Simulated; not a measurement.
MoP4Si2:
```xyz
7
Lattice="3.4712 0.0000 0.0000 -1.7356 3.0062 0.0000 0.0000 0.0000 45.0000" Properties=species:S:1:pos:R:3 pbc="T T F"
P      0.0000     2.0041    17.8125
Si     1.7356     1.0021    18.8363
P      1.7356     1.0021    21.0769
Mo     0.0000     0.0000    22.5000
P      1.7356     1.0021    23.9231
Si     1.7356     1.0021    26.1637
P      0.0000     2.0041    27.1875
```
The layer is periodic in x and y and isolated along z.

Relaxed with PBE.

**Question.** All from plane-wave PAW PBE, unless another level is named. Give the hole effective mass, in the valley at K.

**Answer.** 0.35 mₑ.

**Question.** And the ionisation potential (Kohn–Sham)?

**Answer.** 5.26 eV.

**Question.** What about the band gap?

**Answer.** 0.68 eV (direct).

**Question.** And the electron effective mass with spin–orbit coupling, in the valley at K?

**Answer.** band 1: 0.28 mₑ; band 2: 0.36 mₑ.

**Question.** What about the gap with spin–orbit coupling?

**Answer.** 0.61 eV.

**Question.** What about the electron effective mass, in the valley at K?

**Answer.** 0.32 mₑ.

Space group P-6m2 (MA2Z4 (prismatic core, outer Z over the empty site)-type). The layer was typed in or built on a layer type; whether it exists free-standing was not checked. The PBE relaxation kept the symmetry of its start; whether a distortion lowers the energy is not shown. The run is not spin-polarised. Spin–orbit coupling is left out wherever it is not named.

Potentials: the later of the program's two PAW sets.
